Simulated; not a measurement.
Input file for the program:

Input:
```yaml
crystal:
  lattice:
    - [2.515340779, -4.05887667, 0.0]
    - [2.515340779, 4.05887667, 0.0]
    - [0.0, 0.0, 3.9116091836]
  atoms:
    - { symbol: Y, position: [0.0, 0.0, 0.0] }
    - { symbol: Si, position: [0.5, 0.5, 0.5] }
    - { symbol: Ni, position: [0.3417084724, 0.6582915276, 0.0] }
    - { symbol: Ni, position: [0.6582915276, 0.3417084724, 0.0] }
    - { symbol: Ni, position: [0.5, 0.0, 0.5] }
    - { symbol: Ni, position: [0.0, 0.5, 0.5] }
kpoints:
  mp_grid: { grid: [10, 10, 11] }
  band_path:
    path:
      - [[0.0, 0.0, 0.0], [-0.5, 0.5, 0.0], [-0.3460112141, 0.6539887859, 0.0]]  # Γ-Y-C_0
      - [[0.3460112141, 0.3460112141, 0.0], [0.0, 0.0, 0.0], [0.0, 0.0, 0.5], [0.3460112141, 0.3460112141, 0.5]]  # Σ_0-Γ-Z-A_0
      - [[-0.3460112141, 0.6539887859, 0.5], [-0.5, 0.5, 0.5], [-0.5, 0.5, 0.0]]  # E_0-T-Y
      - [[0.0, 0.0, 0.0], [0.0, 0.5, 0.0], [0.0, 0.5, 0.5], [0.0, 0.0, 0.5], [-0.5, 0.5, 0.5]]  # Γ-S-R-Z-T
    npoints: 10
hamiltonian:
  xc: r2scan
  pseudopotentials: { paw: { folder: ./paw }, kind: paw }
scf:
  n_extra_bands: 12
  convergence: { dr2_threshold: 0.0000000001 }
  occupations: { method: gaussian, width: 0.05 }
checkpoint: { write: metal.run }
output:
  forces: true
  stress: true
  eigenvalues: true
  cutoff_correction: 700 eV
  dos:
    e_range: [-15.0, 12.0]
    de: 0.05
    nscf_kmesh: { grid: [15, 15, 16] }
    projected: { site_lists: { cell: [Ni, Si, Y] } }
```

Output (shortened):

```
Pseudopotential: Y, paw, valence charge 11
Pseudopotential: Si, paw, valence charge 4
Pseudopotential: Ni, paw, valence charge 18
Functional definition: r2SCAN
Crystal: 6 atoms, lattice volume = 79.871 Å³
Basis set: ecut = 500 eV, 2025 PW (Γ), exchange–correlation on 144×144×120 points (64 copies of the dense FFT grid, shifted against one another)
Bands: 56, of which v1, the nominal top of the filled ones, is band 44 counted from 1 (43 counted from 0)
Symmetry: 8 space group operations
Space group: Cmmm (ITA 65), of the structure as read, at distance tolerance 4.3e-5 Å
k-points: 186 of 1100
SCF iter   1: F=—  HF=-27883.700699 eV  |F-HF|=—  |Δ(HF+E_count)|=         —  Δρ=6.18e-2  dr2=3.66e0  dr2_τ=2.77e-1  ethr=3.10e-3  ⟨swp⟩=5.9  Hψ=39284  notcnv=0  defer=55
preconditioner: auto → Kerker (q_TF=auto, 2.767 Å⁻¹)
SCF iter   2: F=—  HF=-27883.831001 eV  |F-HF|=—  |Δ(HF+E_count)|=   1.30e-1  Δρ=6.35e-2  dr2=1.84e0  dr2_τ=2.32e-2  ethr=3.10e-3  ⟨swp⟩=3.0  Hψ=17836  notcnv=0  defer=1089
SCF iter   3: F=—  HF=-27883.709990 eV  |F-HF|=—  |Δ(HF+E_count)|=   1.21e-1  Δρ=4.59e-2  dr2=1.81e0  dr2_τ=6.48e-3  ethr=2.12e-3  ⟨swp⟩=3.0  Hψ=15302  notcnv=0  defer=1089
SCF iter   4: F=—  HF=-27883.645402 eV  |F-HF|=—  |Δ(HF+E_count)|=   6.46e-2  Δρ=3.79e-2  dr2=1.15e0  dr2_τ=3.40e-3  ethr=2.08e-3  ⟨swp⟩=2.5  Hψ=13366  notcnv=0  defer=1075
SCF iter   5: F=—  HF=-27883.516326 eV  |F-HF|=—  |Δ(HF+E_count)|=   1.29e-1  Δρ=8.22e-3  dr2=7.39e-2  dr2_τ=1.36e-3  ethr=1.32e-3  ⟨swp⟩=2.8  Hψ=12190  notcnv=0  defer=1075
SCF iter   6: F=—  HF=-27883.518732 eV  |F-HF|=—  |Δ(HF+E_count)|=   2.41e-3  Δρ=5.37e-3  dr2=1.85e-2  dr2_τ=2.87e-4  ethr=8.49e-5  ⟨swp⟩=2.5  Hψ=18258  notcnv=0  defer=1053
SCF iter   7: F=—  HF=-27883.518838 eV  |F-HF|=—  |Δ(HF+E_count)|=   1.06e-4  Δρ=3.02e-3  dr2=6.80e-3  dr2_τ=3.65e-5  ethr=2.13e-5  ⟨swp⟩=2.0  Hψ=15012  notcnv=0  defer=1053
SCF iter   8: F=—  HF=-27883.519165 eV  |F-HF|=—  |Δ(HF+E_count)|=   3.27e-4  Δρ=2.28e-3  dr2=3.01e-3  dr2_τ=1.62e-5  ethr=7.82e-6  ⟨swp⟩=2.4  Hψ=13723  notcnv=0  defer=1050
SCF iter  17: F=-27883.519136 eV  HF=-27883.519136 eV  |F-HF|=4.37e-11  |Δ(HF+E_count)|=  5.38e-10  Δρ=3.20e-7  dr2=6.91e-11  dr2_τ=1.14e-12  ethr=1.00e-12  ⟨swp⟩=9.8  Hψ=54610  notcnv=0
SCF 1 converged in 17 iterations: F = -27883.519136 eV  dr2 = 6.91e-11
NSCF: frozen V_eff on 114 k-points
NSCF: frozen V_eff on 576 k-points
SCF converged after 17 iterations
Free energy (F): -27883.519136 eV
Harris-Foulkes:  -27883.519136 eV  (|F-HF|=4.37e-11)
Internal energy: -27883.515227 eV  (E = F + TS)
E sigma→0 (E₀):  -27883.517182 eV
Entropy (-TS):   -0.003909 eV (-0.651 meV/atom)
Estimated correction to a cutoff of 700 eV: -0.010060 eV
Fermi energy:    15.579154 eV
--- Per-component energies (eV) ---
  E_band       = -1430.196276
  E_kinetic    = 1729.987637
  E_local      = -14836.060834  (includes V_loc(G=0)·N_el)
  E_nonlocal   = -408.347297
  E_hartree    = 7761.630919
  E_xc         = -667.041644
  E_vxc        = -931.739045  (∫ρ·V_xc dr)
  E_paw        = -10033.694485  (= ΣΔE_a)
  E_vpaw       = -2566.318971  (= ΣTr[D̂ρ^β])
  E_aug_tail   = 0.002016  (compensation charges beyond the density's cutoff)
  E_vtau       = 59.019198  (kinetic-family band-sum trace: ∫τ·v_τ [+ j·A + Jᵃ·Aᵃ] dr)
  E_ewald      = -11428.560883
  E_core_change = -1.430655  (= ΣΔE_core)
  E_smearing   = -0.003909  (= −TS)
  E_closure    =  0.000000  (closes the sum)
  Σ components = -27883.519136   (vs F -27883.519136, Δ=0.00e0)
  [band-id]    e_kinetic+e_local+e_nonlocal+2·e_hartree+e_vxc+e_vpaw+e_augmentation_tail+e_vtau = -1430.195458   (vs E_band -1430.196276, Δ=8.18e-4)
--- Forces (eV/Å), atoms counted from 1 ---
  atom   1  Y      0.00000000     0.00000000     0.00000000
  atom   2  Si     0.00000000     0.00000000     0.00000000
  atom   3  Ni     0.00000000    -0.00143547     0.00000000
  atom   4  Ni     0.00000000     0.00143547     0.00000000
  atom   5  Ni     0.00000000     0.00000000     0.00000000
  atom   6  Ni     0.00000000     0.00000000     0.00000000
  max |Σ_I F_I| component: 2.17e-19 eV/Å
--- Stress (GPa, compression-positive) ---
        0.003394       0.000000       0.000000
        0.000000       0.010832       0.000000
        0.000000       0.000000      -0.004717
  P = ⅓ Tr σ = 0.0032 GPa (0.032 kbar)
--- Band table (eV; the first three rows and the last of 186) ---
  k-point 0: bands = ["-91.2330", "-91.2186", "-91.1792", "-91.1787", "-50.2898", "-50.2672", "-50.2388", "-50.2109", "-50.0997", "-50.0646", "-50.0616", "-50.0433", "-50.0146", "-50.0057", "-49.9931", "-49.9902", "-27.9817", "-7.4180", "-7.3635", "-7.3630", …
  k-point 1: bands = ["-91.2327", "-91.2186", "-91.1795", "-91.1787", "-50.2870", "-50.2792", "-50.2266", "-50.2103", "-50.1037", "-50.0711", "-50.0614", "-50.0397", "-50.0106", "-50.0056", "-49.9936", "-49.9905", "-27.9810", "-7.4166", "-7.3764", "-7.3620", …
  k-point 2: bands = ["-91.2318", "-91.2186", "-91.1804", "-91.1787", "-50.2976", "-50.2792", "-50.2089", "-50.2080", "-50.1130", "-50.0849", "-50.0606", "-50.0340", "-50.0056", "-50.0012", "-49.9952", "-49.9915", "-27.9793", "-7.4126", "-7.4108", "-7.3594", …
  k-point 185: bands = ["-91.2286", "-91.2186", "-91.1825", "-91.1797", "-50.3337", "-50.2420", "-50.2038", "-50.1757", "-50.1369", "-50.1214", "-50.0582", "-50.0393", "-50.0017", "-49.9998", "-49.9864", "-49.9814", "-27.9722", "-7.5088", "-7.4031", …
```

Cost: around 5 core-minutes (rough) on shared cores.

The workflow started from a Materials Project entry (that database holds measured and hypothetical structures alike); the Crystallography Open Database copy checked does not list it. Its standing as an ambient phase is unchecked. Symmetry was held in the r²SCAN relaxation; its stability against distortions is not shown here. No spin polarisation was allowed. Spin–orbit coupling is left out wherever it is not named.

Potentials: the earlier of the program's two PAW sets. The files were generated under PBE; for other functionals the program regenerates the frozen cores, and for LDA and PBEsol the local potential too.

The program is a plane-wave DFT code.
